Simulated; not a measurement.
# From formation energies to a reaction energy: Y3Zr2F

All numbers below come from DFT PBE, scalar-relativistic, plane waves, PAW. Settings: cutoff 420 eV, Γ-centred meshes spaced at most about 0.3 Å⁻¹, and about 0.25 Å⁻¹ or finer for metals (2π included), Gaussian smearing. No spin polarisation.

Formation energies are uncorrected and refer to the elements' standard structures at the same level (F₂ as a molecule).

Temperature and zero-point effects are left out.

A trial structure of Y3Zr2F (reached from: Zr2Al3Cr type (R-3m); relaxed: space group R-3m (No. 166), a = 6.848 Å, c = 10.974 Å) has a formation energy of -0.470 eV/atom. At its composition the lowest mixture among the elements and 6 reference phases computed alike (others may be missing) consists of these:

| phase | source | ΔE_f (eV/atom) |
| --- | --- | --- |
| Y (solid) | element | 0.000 |
| Zr (solid) | element | -0.001 |
| YF3 (Pnma) | COD | -4.114 |

The lowest database cell of Zr (-0.001) lies slightly below the reference, hence the non-zero entry.

Question: Write the balanced decomposition and find its energy per atom, per formula unit and per mole of formula units.

Answer: Balancing Y, Zr and F gives 3 Y3Zr2F → 8 Y + 6 Zr + YF3. The left side holds 18 atoms, and the products take 8/18 (Y), 6/18 (Zr) and 4/18 (YF3) of them. The mixture therefore lies at 8/18 × (0.000) + 6/18 × (-0.001) + 4/18 × (-4.114) = -0.915 eV/atom. The reaction energy is -0.915 − (-0.470) = -0.445 eV/atom. Times 6 atoms that is -2.670 eV per Y3Zr2F, and times 96.485 it is -258 kJ per mole of Y3Zr2F. Decomposition is downhill, so the trial structure is unstable against this mixture.
